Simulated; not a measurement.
# Ba6LiNb2IrCl2O12: field gradients at two levels of theory

Cell: a computed structure from the Materials Project (it need not be an observed phase), atoms as given.

```
CELL_PARAMETERS angstrom
5.97955 0.00000 0.00000
2.98839 5.50613 0.00000
0.00094 2.15433 14.84038
ATOMIC_POSITIONS crystal
Ba 0.69164 0.61651 0.36083
Ba 0.66280 0.67426 0.78334
Ba 0.30667 0.38656 0.63293
Ba 0.38546 0.22883 0.90239
Ba 0.65767 0.68371 0.08372
Ba 0.34424 0.31069 0.21227
Li 0.19633 0.60486 0.00186
Nb 0.01511 0.96955 0.81267
Nb 0.98318 0.03317 0.18362
Ir 0.98197 0.03539 0.00099
Cl 0.32205 0.35504 0.42427
Cl 0.68088 0.63821 0.57551
O 0.86300 0.83205 0.92748
O 0.69217 0.10845 0.74689
O 0.80190 0.89326 0.24950
O 0.19939 0.10800 0.74671
O 0.17600 0.64738 0.77140
O 0.11915 0.22034 0.07245
O 0.82776 0.34652 0.23366
O 0.66041 0.22031 0.07273
O 0.12882 0.73857 0.10637
O 0.30411 0.83169 0.92751
O 0.30601 0.89148 0.24863
O 0.85998 0.28140 0.88656
```

Sites (sets of like atoms) are named by element and the number of their first atom in this list.

First run. Method: Kohn–Sham DFT, PBE, plane waves and PAW, scalar-relativistic, 420 eV cutoff, Γ-centred 4×4×2 k-points, Fermi–Dirac smearing 0.02 eV.

```csv
site,atom,V_zz (10²¹ V/m²),η
Ba1,1,-11.07,0.28
Ba2,2,-14.09,0.51
Ba3,3,-12.76,0.48
Ba4,4,13.96,0.22
Ba5,5,-4.36,0.76
Ba6,6,-6.65,0.78
Nb8,8,4.59,0.65
Nb9,9,3.75,0.26
Ir,10,12.29,0.46
Cl11,11,-2.02,0.12
Cl12,12,-2.23,0.25
O17,17,-1.48,0.91
O18,18,9.30,0.49
O24,24,7.32,0.33
```

Second run. The same atoms and settings, except that the functional is r2SCAN and the cutoff is 500 eV.

(1) What does the second run give?

Answers

(1) 

```tsv
site	atom	V_zz	η	change of V_zz
Ba1	1	-11.62	0.29	-0.55
Ba2	2	-14.67	0.48	-0.58
Ba3	3	-13.27	0.49	-0.51
Ba4	4	14.07	0.22	+0.11
Ba5	5	-4.63	0.80	-0.27
Ba6	6	-6.93	0.69	-0.28
Nb8	8	4.58	0.63	-0.01
Nb9	9	3.93	0.31	+0.18
Ir	10	10.58	0.70	-1.71
Cl11	11	-1.57	0.13	+0.45
Cl12	12	-1.74	0.52	+0.49
O17	17	-1.39	0.87	+0.09
O18	18	9.29	0.51	-0.01
O24	24	7.16	0.38	-0.16
```

The largest change of V_zz is on Ir, from 12.29 to 10.58. In per cent, |V_zz| changes by +1 to +6 on Ba, 0 to +5 on Nb, -14 on Ir, -23 to -22 on Cl, -6 to 0 on O (all sites that start above 0.5). Where |V_zz| stays above 0.1 and the axes keep their order, η moves most on Cl12, from 0.25 to 0.52. On Cl11 V_xx and V_yy change places (or their axes turn by over 50°), so the two values of η hide a larger change. The table leaves out 10 of the 24 sites, with |V_zz| up to 9.27; their tensors move by 0.18 at most along any direction. The statements above cover all sites.

Spin–orbit coupling is left out, which by the program's warning shifts gradients at and beside heavy atoms such as Ir by some per cent, and by up to a factor of two. With these PAW files V_zz is typically within 2 to 3 % of all-electron values, but misses above 10 % occur on Li.
For the first run: The largest force is 0.5 eV/Å, so the atoms aren't at the calculated equilibrium and relaxing them would move these values.
For the second run: The largest force is 0.8 eV/Å, so the atoms aren't at the calculated equilibrium and relaxing them would move these values.

Time and hardware: of two timed runs behind this (inputs of 24 atoms), the shorter took 6.5 min of wall time and the longer 8.3 min, on 2 threads of Intel Xeon at 2.5 GHz (Skylake/Cascade Lake). Launch command: `dft run input.yaml --threads 2 --pin off --max-ram 5120MiB --backend cpu --events-out ev --progress --plain --runs-dir out`. The hosts were shared with other jobs. The program was a development build.
